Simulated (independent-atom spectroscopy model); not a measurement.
KRb₂TlBr₆: ion backscattering

Material: KRb₂TlBr₆, density 3.587 g/cm³ (from a DFT-relaxed cell). Calculated for a thin film: kinematic factor at the mean atomic weight, Rutherford cross section in the laboratory frame with L'Ecuyer screening, area = atoms × cross section. Energy loss, isotope splitting and nuclear resonances are left out, resolution is ideal, and atoms about as light as the ion give no peak.

Conditions: 3 MeV ⁷Li ions, scattering angle 170°.

```
energy (keV)  assignment  relative intensity  kinematic factor  cross section (b/sr)
        1460           K                 4.7            0.4867                 0.444
        2115          Br               100.0            0.7051                  1.58
        2164          Rb                37.3            0.7214                  1.77
        2618          Tl                89.4            0.8726                  8.46
```
